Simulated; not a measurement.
Input file for the unnamed code:

Unnamed-code input:
```yaml
crystal:
  lattice:
    - [2.7608820003, 0.0, 0.0]
    - [-1.3804410001, 2.3909939491, 0.0]
    - [0.0, 0.0, 4.7477751799]
  atoms:
    - { symbol: Pt, position: [0.6666666667, 0.3333333333, 0.0] }
    - { symbol: Au, position: [0.0, 0.0, 0.5] }
kpoints:
  mp_grid: { grid: [17, 17, 9] }
basis: { xc_grid: 2 }
hamiltonian:
  xc: lda
  pseudopotentials: { kind: paw }
scf:
  occupations: { method: gaussian, width: 0.1 }
relax:
  f_tol: 0.002
  max_steps: 60
  cell: { stress_tol: 0.015 }
output: { eigenvalues: true }
```

Output (shortened):

```
Relaxation: its limit of steps is 60 (relax.max_steps)
Pseudopotentials: kind: paw
Pseudopotential: Pt, paw, valence charge 18
Pseudopotential: Au, paw, valence charge 19
Functional definition: SPW92
Crystal: 2 atoms, lattice volume = 31.341 Å³
Basis set: ecut = 420 eV, 597 PW (Γ), exchange–correlation on 40×40×64 points (8 copies of the dense FFT grid, shifted against one another)
Bands: 23, of which v1, the nominal top of the filled ones, is band 19 counted from 1 (18 counted from 0)
Symmetry: 12 space group operations
Space group: P-6m2 (ITA 187), of the structure as read, at distance tolerance 3.2e-5 Å
k-points: 165 of 2601 (time reversal used)
PAW frozen core: Pt, regenerated for the run's functional, and the local potential with it
PAW frozen core: Au, regenerated for the run's functional, and the local potential with it
Initial wavefunctions: pseudopotential atomic-orbital guess
Eigensolver: davidson
Functional: x = slater, c = lda
all-band conjugate gradients solve this SCF's bands
SCF 1 converged in 7 iterations: F = -25109.846202 eV  dr2 = 2.19e-9
relax step   1: F+E_penalty+E_count = -25109.84620157 eV  Δ(F+E_penalty+E_count) = +0.000e0 eV  max|allowed force component| = 9.252e-17 eV/Å  Δτ_max = 0.0000 Å  P = -0.222 GPa  Ω = 31.341 Å³  (7 SCF iters, dr2 threshold 1.00e-7 eV, accepted)
density extrapolation: transplant  |δρ|_rms = 4.886e-2 e/Å³  SAD shift = 5.449e-3 e/Å³
Crystal: 2 atoms, lattice volume = 31.248 Å³
Initial density: handed on by an earlier stage of this run
Initial wavefunctions: those handed on with the density
SCF 2 converged in 4 iterations: F = -25109.846175 eV  dr2 = 9.52e-8
relax step   2: F+E_penalty+E_count = -25109.84617502 eV  Δ(F+E_penalty+E_count) = +2.655e-5 eV  max|allowed force component| = 9.252e-17 eV/Å  Δτ_max = 0.0000 Å  P = +0.479 GPa  Ω = 31.248 Å³  energy of the carried Pulay correction = +2.596e-5 eV  (4 SCF …
density extrapolation: transplant  |δρ|_rms = 4.895e-2 e/Å³  SAD shift = 3.280e-3 e/Å³
Crystal: 2 atoms, lattice volume = 31.308 Å³
SCF 3 converged in 8 iterations: F = -25109.846252 eV  dr2 = 4.66e-13
relax step   3: F+E_penalty+E_count = -25109.84625225 eV  Δ(F+E_penalty+E_count) = -5.069e-5 eV  max|allowed force component| = 3.701e-17 eV/Å  Δτ_max = 0.0000 Å  P = +0.018 GPa  Ω = 31.308 Å³  energy of the carried Pulay correction = +8.986e-6 eV  (8 SCF iters, accepted)
density extrapolation: transplant  |δρ|_rms = 4.888e-2 e/Å³  SAD shift = 2.374e-4 e/Å³
Crystal: 2 atoms, lattice volume = 31.309 Å³
SCF 4 converged in 4 iterations: F = -25109.846253 eV  dr2 = 2.86e-10
relax step   4: F+E_penalty+E_count = -25109.84625268 eV  Δ(F+E_penalty+E_count) = -4.218e-7 eV  max|allowed force component| = 7.401e-17 eV/Å  Δτ_max = 0.0000 Å  P = +0.009 GPa  Ω = 31.309 Å³  energy of the carried Pulay correction = +8.664e-6 eV  (4 SCF …
Crystal: 2 atoms, lattice volume = 31.309 Å³
Initial wavefunctions: pseudopotential atomic-orbital guess (no wavefunctions were taken with the density)
SCF 5 converged in 5 iterations: F = -25109.846246 eV  dr2 = 7.29e-13
relax step   5: F+E_penalty+E_count = -25109.84624565 eV  Δ(F+E_penalty+E_count) = +7.022e-6 eV  max|allowed force component| = 5.551e-17 eV/Å  Δτ_max = 0.0000 Å  P = +0.009 GPa  Ω = 31.309 Å³  stress off target by 1.34e-2 GPa  SCF on the basis re-selected at …
SCF converged after 5 iterations
Stability not checked: this state was not tested for a lower state beside it, because too few of the mixer's solves of this state at the end of the SCF gave a …
Free energy (F): -25109.846246 eV
Harris-Foulkes:  -25109.846246 eV  (|F-HF|=1.09e-11)
Internal energy: -25109.843317 eV  (E = F + TS)
E sigma→0 (E₀):  -25109.844782 eV
Entropy (-TS):   -0.002928 eV (-1.464 meV/atom)
Fermi energy:    21.973394 eV
--- Per-component energies (eV) ---
  E_band       = -326.538647
  E_kinetic    = 1245.014815
  E_local      = -3112.737893  (includes V_loc(G=0)·N_el)
  E_nonlocal   = 288.636059
  E_hartree    = 1246.544489
  E_xc         = -487.808893
  E_vxc        = -578.684347  (∫ρ·V_xc dr)
  E_paw        = -18601.170363  (= ΣΔE_a)
  E_vpaw       = -661.857744  (= ΣTr[D̂ρ^β])
  E_aug_tail   = 0.001488  (compensation charges beyond the density's cutoff)
  E_ewald      = -5689.309608
  E_core_change = 0.986587  (= ΣΔE_core)
  E_smearing   = -0.002928  (= −TS)
  E_closure    = 0.000000  (closes the sum)
  Σ components = -25109.846246   (vs F -25109.846246, Δ=0.00e0)
--- Forces (eV/Å), atoms counted from 1 ---
  atom   1  Pt     0.00000000     0.00000000     0.00000000
  atom   2  Au     0.00000000     0.00000000     0.00000000
  max |Σ_I F_I| component: 1.85e-17 eV/Å
--- Stress (GPa, compression-positive) ---
        0.013402       0.000000       0.000000
        0.000000       0.013402       0.000000
        0.000000       0.000000       0.000369
  P = ⅓ Tr σ = 0.0091 GPa (0.091 kbar)
  The stress holds the Pulay correction. Without it, at fixed plane waves, as pw.x and ABINIT print it: P = -0.0372 GPa
  The stress includes an estimate of the error left by incomplete SCF convergence (largest component  0.0000 GPa; it does not cover the PAW one-centre terms).
--- Band table (eV; the first three rows and the last of 165) ---
  k-point 0: bands = ["-83.4660", "-76.1853", "-34.8034", "-34.6737", "-34.6737", "-30.2020", "-30.2020", "-30.1544", "11.8964", "14.5071", "17.5275", "17.5275", "17.6272", "18.8977", "18.8977", "19.1470", "19.1470", "21.0372", "21.4691", "21.4691", …
  k-point 1: bands = ["-83.4660", "-76.1853", "-34.8030", "-34.6737", "-34.6737", "-30.2020", "-30.2020", "-30.1552", "12.0022", "14.5001", "17.5158", "17.5158", "17.5893", "18.7823", "18.7823", "19.2949", "19.2949", "20.5000", "21.4578", "21.4578", …
  k-point 2: bands = ["-83.4660", "-76.1853", "-34.8018", "-34.6737", "-34.6737", "-30.2020", "-30.2020", "-30.1572", "12.3083", "14.4586", "17.4789", "17.4892", "17.4892", "18.6252", "18.6252", "19.4655", "19.5389", "19.5389", "21.4213", "21.4213", …
  k-point 164: bands = ["-83.4483", "-76.1587", "-34.8901", "-34.8552", "-34.7615", "-30.4904", "-30.4440", "-30.1035", "16.1235", "16.4453", "16.8472", "16.8910", "17.4563", "18.3203", "19.1593", "19.3951", "20.8154", "21.5878", "26.9942", "27.5529", …
  band table: 23 of 23 bands, residual norms ≤ 1.0e-3 eV
--- Relaxed structure (4 steps of the walk, 3 accepted, 1 SCFs on fresh bases) ---
  F+E_penalty+E_count = -25109.84624565 eV   max|allowed force component| = 5.551e-17 eV/Å   (the final SCF, on the basis selected at the relaxed cell)
to start a new deck from the relaxed geometry:
  cell:  # Å, volume = 31.3087 Å³
    - [2.7610748118743884, -2.8869559324118784e-11, 0.0]
    - [-1.3805374059121924, 2.391160928846995, 0.0]
    - [0.0, 0.0, 4.742178284629275]
  atoms:
    - { symbol: Pt, position: [0.6666666666666665, 0.3333333333333333, 0.0] }
    - { symbol: Au, position: [-3.7007434155248937e-17, 0.0, 0.5] }
```

Cost: very roughly 50 core-seconds on shared cores.

The first step of the workflow began from a Materials Project structure, measured or hypothetical; the Crystallography Open Database copy checked does not list it. With Pt and Au taken as one species the cell has the higher symmetry P6_3/mmc, so it may be an ordered model of a mixed-site phase. Its standing as an ambient phase is unchecked. Symmetry was held in the LDA relaxation; whether a distortion lowers the energy is not shown. The run is not spin-polarised. Spin–orbit coupling is left out wherever it is not named.

Potentials: the later of the program's two PAW sets.

The unnamed code is a plane-wave DFT program.
